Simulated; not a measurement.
How far is this Te3Pt2 from the hull?

Level of theory: DFT PBE, scalar-relativistic, plane waves, PAW. All cells share a 420 eV cutoff and Γ-centred k meshes spaced at most about 0.3 Å⁻¹ (about 0.25 or finer for metals, 2π included). No spin polarisation.

The zero of energy is the elements' standard structures at the same level; no fitted shifts are applied.

Temperature and zero-point effects are left out. Weakly bound directions are ill-defined at this level, which has no dispersion term (R-3m), and this can change margins and order among such cells. Spin–orbit coupling, which can matter for Pt and Te, is left out. The reference form of Te is held partly by dispersion forces, which this level lacks.

The competitors are the elements and 4 reference phases of this chemical system (from databases or known types: Te2Pt, Te3Pt2, Te4Pt3, TePt), relaxed at the same level; other known phases may be missing.

The candidate was reached from: random cell.

```cif
data_structure
_symmetry_space_group_name_H-M 'Cmmm'
_symmetry_Int_Tables_number 65
_cell_length_a 9.1701
_cell_length_b 10.2010
_cell_length_c 2.9978
_cell_angle_alpha 90.000
_cell_angle_beta 90.000
_cell_angle_gamma 90.000
_cell_volume 280.42
loop_
_atom_site_label
_atom_site_type_symbol
_atom_site_symmetry_multiplicity
_atom_site_Wyckoff_symbol
_atom_site_fract_x
_atom_site_fract_y
_atom_site_fract_z
_atom_site_occupancy
Te1 Te 4 i 0.50000 0.64600 0.00000 1
Te2 Te 2 b 0.50000 0.00000 0.00000 1
Pt1 Pt 4 e 0.25000 0.25000 0.00000 1
```

Question: Is it stable, and against what?

Answer: Not the lowest form: another structure of the same formula lies lower. Its formation energy is 0.237 eV/atom. The lowest competing phase at this composition is this:

| phase | space group | source | share of atoms | ΔE_f (eV/atom) |
| --- | --- | --- | --- | --- |
| Te3Pt2 | R-3m (No. 166) | Materials Project | 1.0000 | -0.376 |

The candidate lies 0.61 eV/atom above this phase. The candidate matches no cell in the subsets of the Crystallography Open Database and the Materials Project at hand. The margin is far too high for a likely synthesis. It holds Te–Te chains (shortest 2.98 Å).
